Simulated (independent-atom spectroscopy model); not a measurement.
# Ion backscattering of Ce₂Al₃Fe

Material: Ce₂Al₃Fe, density 5.882 g/cm³ (from a DFT-relaxed cell). Calculated for a thin film: kinematic factor at the mean atomic weight, Rutherford cross section in the laboratory frame with L'Ecuyer screening, area = atoms × cross section. Energy loss, isotope splitting and nuclear resonances are left out, resolution is ideal, and atoms about as light as the ion give no peak.

Conditions: 2 MeV ⁴He ions, scattering angle 170°.

```
energy (keV)  assignment  relative intensity  kinematic factor  cross section (b/sr)
        1105          Al                 7.3            0.5525                 0.212
        1504          Fe                10.0            0.7520                 0.877
        1786          Ce               100.0            0.8928                  4.37
```

Question: How do the shares of the listed intensity compare with the atomic fractions?

Answer: Ce: 85.2 % of the intensity, 33.3 % of the atoms; Fe: 8.6 % of the intensity, 16.7 % of the atoms; Al: 6.2 % of the intensity, 50.0 % of the atoms. The Rutherford cross section grows roughly as Z².
